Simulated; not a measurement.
An input:

Input:
```yaml
crystal:
  lattice:
    - [-5.5911594213, 0.0, 0.0]
    - [-1.0052749818, -1.773891199, -5.3060638464]
    - [-1.4555756268, -5.4679513205, 0.0]
  atoms:
    - { symbol: Ca, position: [0.3227482868, 0.3552601578, 0.3595172288] }
    - { symbol: Ca, position: [0.6772517132, 0.6447398422, 0.6404827712] }
    - { symbol: P, position: [0.4009350017, 0.9032834333, 0.200110273] }
    - { symbol: P, position: [0.5990649983, 0.0967165667, 0.799889727] }
    - { symbol: P, position: [0.9934251066, 0.9994738572, 0.8036213328] }
    - { symbol: P, position: [0.0065748934, 0.0005261428, 0.1963786672] }
    - { symbol: P, position: [0.872958771, 0.3930914875, 0.174874572] }
    - { symbol: P, position: [0.127041229, 0.6069085125, 0.825125428] }
kpoints:
  mp_grid: { grid: [5, 5, 6] }
hamiltonian:
  xc: r2scan
  pseudopotentials: { kind: paw }
scf:
  occupations: { method: gaussian, width: 0.01 }
relax:
  f_tol: 0.002
  max_steps: 60
  cell: { stress_tol: 0.008 }
output: { eigenvalues: true }
```

Problem. How many symmetry operations and irreducible k-points will the run report?

Solution. 2 operations, 76 of 150 k-points.

Problem. With a cutoff of 500 eV, how many plane waves at Γ?

Solution. About 4119.

It took very roughly 4 core-minutes on shared server cores.

Space group P-1. The workflow started from a Materials Project entry (that database holds measured and hypothetical structures alike); the Crystallography Open Database copy checked does not list it. Whether it is the stable phase at ambient conditions was not checked. The cell was relaxed with r²SCAN under the symmetry of its start; its stability against distortions is not shown here.

Potentials: the later of the program's two PAW sets.

The program is a plane-wave DFT code.
